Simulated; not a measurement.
Relaxed-ion elastic tensor of CoMo (rock salt, Fm-3m) in GPa (Voigt order), the unnamed program at the PBEsol level (PAW); density 9.31 g/cm³, 13.81 Å³ per atom.

```
     1    2    3      4      5      6
-  ---  ---  ---  -----  -----  -----
1  317  190  190    0.0    0.0    0.0
2  190  317  190    0.0    0.0    0.0
3  190  190  317    0.0    0.0    0.0
4  0.0  0.0  0.0  -24.7    0.0    0.0
5  0.0  0.0  0.0    0.0  -24.7    0.0
6  0.0  0.0  0.0    0.0    0.0  -24.7
```

### Question
Is the crystal mechanically stable?

### Answer
No: the smallest eigenvalue of C is -24.7 GPa.

The start of the workflow was typed in or built on a structure type; neither database checked (COD, Materials Project) lists it. Whether it is the stable phase at ambient conditions was not checked. The cell was relaxed with PBEsol under the symmetry of its start. At this level the phase is mechanically unstable. The workflow began spin-polarised and lost its moments. Its formation energy is positive at this level. As this level gives no gap, shear constants depend on the k-mesh and smearing (Fermi–Dirac, 0.1 eV here).

Potentials: the earlier of the program's two PAW sets. The files were generated under PBE; for other functionals the program regenerates the frozen cores, and for LDA and PBEsol the local potential too.
